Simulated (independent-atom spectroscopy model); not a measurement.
Calculated: specular X-ray reflectivity by Parratt recursion with Névot-Croce roughness and Henke factors; no beam divergence or background; θ is the grazing angle of incidence, not 2θ. Photon energy 8047.8 eV (λ = 1.5406 Å).

Task: A film of Rh lies on MgO (density 3.58 g/cm³, roughness 0.99 nm). What thickness, density and surface roughness give this curve?

```tsv
θ (°)	log₁₀ R
0.08	-0.01
0.11	-0.02
0.14	-0.02
0.17	-0.03
0.2	-0.03
0.23	-0.04
0.26	-0.05
0.29	-0.06
0.32	-0.07
0.35	-0.08
0.38	-0.10
0.41	-0.13
0.44	-0.18
0.47	-0.35
0.5	-0.62
0.53	-0.99
0.56	-1.00
0.59	-1.44
0.62	-1.29
0.65	-1.57
0.68	-1.80
0.71	-1.61
0.74	-1.96
0.77	-2.14
0.8	-1.91
0.83	-2.18
0.86	-2.50
0.89	-2.23
0.92	-2.33
0.95	-2.75
0.98	-2.60
1.01	-2.51
1.04	-2.82
1.07	-3.00
1.1	-2.78
1.13	-2.87
1.16	-3.21
1.19	-3.14
1.22	-3.03
1.25	-3.24
```

Result: The curve was made with thickness 37.2 nm, density 11.98 g/cm³ and roughness 0.57 nm. In a fit the fringe spacing fixes the thickness, the fringe contrast, and the critical angle where the film's is the higher one, the density, and the decay at high angle the roughness. Three successive clear minima on this grid, from 0.95° to 1.16°, give λ/(2Δsin θ) ≈ 42 nm without a refraction correction.
